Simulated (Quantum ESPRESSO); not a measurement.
Field gradients of CaHI from PBE PAW (JTH datasets; density from pw.x of a modified build of Quantum ESPRESSO, gradients reconstructed from it by a script), 30 Ha, k-mesh 6×6×3 through Γ:

```
CELL_PARAMETERS angstrom
      4.04346     0.00000     0.00000
      0.00000     4.04346     0.00000
      0.00000     0.00000     9.24970
ATOMIC_POSITIONS crystal
  Ca 0.00000 0.50000 0.12946
  Ca 0.50000 0.00000 0.87054
  H  0.50000 0.50000 0.00000
  H  0.00000 0.00000 0.00000
  I  0.00000 0.50000 0.69907
  I  0.50000 0.00000 0.30093
```
The cell was made here from a computed Materials Project entry: strained by -1 % along the unique axis and by +0.5 % across it, atoms relaxed (PBE without dispersion, pw.x of Quantum ESPRESSO, symmetry kept). The parent is CaHI in P4/nmm; whether this form has been observed was not checked. Stability against distortions was not tested. The layers lie 3.7 Å apart; this gap hangs on dispersion, and neither it nor the stacking was checked against the measured crystal.

Vzz is the sum of three terms, each taken along its main axis: the smooth valence density, the ions (nucleus and frozen core) with the augmentation charges of all other spheres, and the all-electron minus smooth density in the atom's own sphere. The split hangs on the datasets.  Cores are frozen. Ca, I had no test against all-electron runs. Spin–orbit coupling is left out, a limit on I.

```json
[
 {"site": "Ca (atoms 1, 2)", "smooth valence density": "0.096", "ions and other spheres": "-0.096", "own sphere": "…", "Vzz (a.u.)": "…"},
 {"site": "I (atoms 5, 6)", "smooth valence density": "0.001", "ions and other spheres": "-0.003", "own sphere": "…", "Vzz (a.u.)": "…"}
]
```

**Question.** Fill in the missing entries.

**Answer.** 
- Ca (atoms 1, 2), own sphere: 0.152
- Ca (atoms 1, 2), Vzz (a.u.): 0.152
- I (atoms 5, 6), own sphere: -0.173
- I (atoms 5, 6), Vzz (a.u.): -0.175
